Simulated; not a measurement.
A starting guess for Pt:

```xyz
1
Lattice="0.0000 1.9600 1.9600 1.9600 0.0000 1.9600 1.9600 1.9600 0.0000" Properties=species:S:1:pos:R:3 pbc="T T T"
Pt     0.0000     0.0000     0.0000
```

### Question
What pressure does plane-wave PAW r²SCAN find here?

### Answer
4.1 GPa.

### Question
Cell and atoms are relaxed under the start's symmetry. What changes?

### Answer
The volume grows by 1.5 % and the energy changes by -3 meV/atom; space group Fm-3m. Structure at the end of this first relaxation, on a 14×14×14 k-mesh:
```xyz
1
Lattice="0.0000 1.9695 1.9695 1.9695 0.0000 1.9695 1.9695 1.9695 0.0000" Properties=species:S:1:pos:R:3 pbc="T T T"
Pt     0.0000     0.0000     0.0000
```

The r²SCAN relaxation kept the symmetry of its start. No spin polarisation was allowed. Scalar-relativistic: spin–orbit coupling is off unless named, which matters more the heavier the elements.

Potentials: the earlier of the program's two PAW sets. The files were generated under PBE; for other functionals the program regenerates the frozen cores, and for LDA and PBEsol the local potential too.
